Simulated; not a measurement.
Zr₂CuSb₃, settings compared

The command:

```bash
dft run input.yaml --threads 1 --pin off --max-ram 2560MiB --backend cpu --events-out ev --progress --plain --runs-dir out
```

Input:

```yaml
crystal:
  lattice:
    - [3.91653, 0.0, 0.0]
    - [0.0, 3.91653, 0.0]
    - [0.0, 0.0, 8.628484]
  atoms:
    - { symbol: Sb, position: [0.0, 0.5, 0.3835] }
    - { symbol: Sb, position: [0.5, 0.0, 0.6165] }
    - { symbol: Zr, position: [0.0, 0.5, 0.7315] }
    - { symbol: Zr, position: [0.5, 0.0, 0.2685] }
    - { symbol: Sb, position: [0.5, 0.5, 0.0] }
    - { symbol: Cu, position: [0.0, 0.0, 0.0] }
  symmetry: { tolerance: 0.0003 }
kpoints:
  mp_grid: { grid: [5, 5, 2], shift: [0, 0, 0] }
magnetization:
  spin_polarized: false
scf:
  occupations: { method: methfessel_paxton, width: 0.2394 }
hamiltonian:
  pseudopotentials: { kind: paw }
  xc: pbesol
basis:
  ecutwfc: 420
output:
  forces: true
  stress: true
  eigenvalues: true
```

Origin of the cell: a known structure type with other elements, at an estimated volume, so it need not be a known compound.

Output of this run (shortened):

```
Pseudopotentials: kind: paw
Pseudopotential: Sb, paw, valence charge 15, recommended cutoff 420 eV (normal), Sb.paw
Pseudopotential: Zr, paw, valence charge 12, recommended cutoff 420 eV (normal), Zr.paw
Pseudopotential: Cu, paw, valence charge 19, recommended cutoff 420 eV (normal), Cu.paw
Functional definition: PBEsol
  exchange = pbesol_x
  correlation = pbesol_c
Crystal: 6 atoms, lattice volume = 132.354 Å³
Basis set: ecut = 420 eV, 2629 PW (Γ), exchange–correlation on 54×54×120 points (8 copies of the dense FFT grid, shifted against one another)
Bands: 53, of which v1, the nominal top of the filled ones, is band 44 counted from 1 (43 counted from 0)
Symmetry: 8 space group operations
Space group: P-4m2 (ITA 115), of the structure as read, at distance tolerance 1.5e-3 Å
k-points: 12 of 50
[… 8 lines left out …]
Initial density: superposition of atomic densities (neutral atoms: chi_scale 0, normalization atom), corrected by the library's trained network
Functional: x = pbesol(κ = 0.804, μ = 0.123457), c = pbesol(β = 0.046)
SCF iter   1: F=—  HF=-34073.322820 eV  Δρ=9.37e-3  dr2=7.65e-2
SCF iter   2: F=—  HF=-34073.311125 eV  S|Δr|=    0.00e0  Δρ=2.57e-3  dr2=8.61e-3
SCF iter   3: F=—  HF=-34073.309611 eV  S|Δr|=    0.00e0  Δρ=1.63e-3  dr2=3.61e-3
SCF iter   4: F=—  HF=-34073.308964 eV  S|Δr|=    0.00e0  Δρ=3.08e-4  dr2=1.82e-4
SCF iter   5: F=—  HF=-34073.308956 eV  S|Δr|=    0.00e0  Δρ=1.49e-4  dr2=3.89e-5
SCF iter   6: F=—  HF=-34073.308938 eV  S|Δr|=    0.00e0  Δρ=2.30e-5  dr2=2.21e-6
SCF iter   7: F=—  HF=-34073.308938 eV  S|Δr|=    0.00e0  Δρ=1.12e-5  dr2=3.14e-7
SCF iter   8: F=-34073.308938 eV  HF=-34073.308938 eV  S|Δr|=    0.00e0  Δρ=3.06e-6  dr2=3.23e-8
SCF 1 converged in 8 iterations: F = -34073.308938 eV  dr2 = 3.23e-8
SCF converged after 8 iterations
Stability not checked: this state was not tested for a lower state beside it, because cold or Methfessel-Paxton smearing, or corrected tetrahedra, fill the levels in a way that the test cannot read (fill_not_monotonic; […]
Free energy (F): -34073.308938 eV
Harris-Foulkes:  -34073.308938 eV  (|F-HF|=2.60e-8)
Internal energy: -34073.277904 eV  (E = F + TS)
E sigma→0 (E₀):  -34073.301179 eV
Entropy (-TS):   -0.031033 eV (-5.172 meV/atom)
Fermi energy:    13.153624 eV
--- Per-component energies (eV) ---
  E_band       = -979.174226
  E_kinetic    = 1592.596268
  E_local      = -10876.133818  (includes V_loc(G=0)·N_el)
  E_nonlocal   = 1653.364110
  E_hartree    = 4774.044095
  E_xc         = -824.162198
  E_vxc        = -788.558567  (∫ρ·V_xc dr)
  E_paw        = -20933.106549  (= ΣΔE_a)
  E_vpaw       = -2108.522755  (= ΣTr[D̂ρ^β])
  E_aug_tail   = 0.000306  (compensation charges beyond the density's cutoff)
  E_ewald      = -9461.413332
  E_core_change = 1.533214  (= ΣΔE_core)
  E_smearing   = -0.031033  (= −TS)
  Σ components = -34073.308938   (vs F -34073.308938, Δ=0.00e0)
--- Forces (eV/Å), atoms counted from 1 ---
  atom   1  Sb     0.000000     0.000000    -0.362784
  atom   2  Sb    -0.000000     0.000000     0.362784
  atom   3  Zr     0.000000     0.000000     0.460279
  atom   4  Zr     0.000000     0.000000    -0.460279
  atom   5  Sb    -0.000000     0.000000     0.000000
  atom   6  Cu     0.000000     0.000000     0.000000
  max |Σ_I F_I| component: 0.0 eV/Å
--- Stress (GPa, compression-positive) ---
       -3.454091       0.000000       0.000000
        0.000000      -3.454091       0.000000
        0.000000       0.000000      -1.271965
  P = ⅓ Tr σ = -2.7267 GPa (-27.267 kbar)
```

The same input was run again with these changes:

1. `hamiltonian.hubbard` default → { sites: [{ species: Zr, l: d, u_eff: 6.0 }], double_counting: amf }
2. `basis.xc_grid` default → 1
3. `scf.algorithm` default → direct_min
4. `accuracy` default → high

```json
{"run": "base", "end": "converged", "SCF iterations": "8", "P (GPa)": "-2.73", "max force component (eV/Å)": "0.460", "moment (μB)": "–", "ΔE(σ→0) (meV/atom)": "0"}
{"run": "1", "end": "converged", "SCF iterations": "16", "P (GPa)": "-1.80", "max force component (eV/Å)": "0.368", "moment (μB)": "–", "ΔE(σ→0) (meV/atom)": "–"}
{"run": "2", "end": "converged", "SCF iterations": "8", "P (GPa)": "-2.73", "max force component (eV/Å)": "0.460", "moment (μB)": "–", "ΔE(σ→0) (meV/atom)": "0.00"}
{"run": "3", "end": "converged", "SCF iterations": "13", "P (GPa)": "-2.73", "max force component (eV/Å)": "0.460", "moment (μB)": "–", "ΔE(σ→0) (meV/atom)": "0.00"}
{"run": "4", "end": "converged", "SCF iterations": "12", "P (GPa)": "-2.73", "max force component (eV/Å)": "0.460", "moment (μB)": "–", "ΔE(σ→0) (meV/atom)": "0.00"}
```

Energies are compared only where functional, datasets, charge and starting cell are the same.

Caveats of the base run: no moments, though an odd count or open d shells may carry them; no spin-orbit coupling, though heavy elements are present; the k mesh is coarse if the cell is a metal; wide smearing.

Time of the base run: 2.8 s on 1 thread of AMD EPYC 9R45 96-Core Processor (Zen 5), with other jobs on the host, peak memory 0.53 GiB, from the program's own first density.
